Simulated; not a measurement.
SnSb (rock salt, Fm-3m) at seven volumes, plane-wave PAW PBE, scaled uniformly. One row is withheld.

```
V (Å³/atom)  P (GPa)
-----------  -------
26.974          6.07
27.863          3.68
28.753             ?
29.642          0.00
30.531         -1.41
31.420         -2.59
32.310         -3.58
```

**Question.** Fit the shown pressures and predict the withheld one.

**Answer.** P = (3/2)B₀(x^(7/2) − x^(5/2))[1 + (3/4)(B′ − 4)(x − 1)] with x = (V₀/V)^(2/3). Least squares on the six rows gives V₀ = 29.641 Å³/atom, B₀ = 51.2 GPa, B′ = 4.85. At V = 28.753, x = 1.0205 and P = 1.68 GPa. The run itself gave 1.68 GPa.

The workflow started from an entry of the Crystallography Open Database (COD), which files this formula under 2 space groups. Whether it is the stable phase at ambient conditions was not checked. Symmetry was held in the PBE relaxation; its stability against distortions is not shown here. Spin–orbit coupling is left out wherever it is not named.

Potentials: the later of the program's two PAW sets.
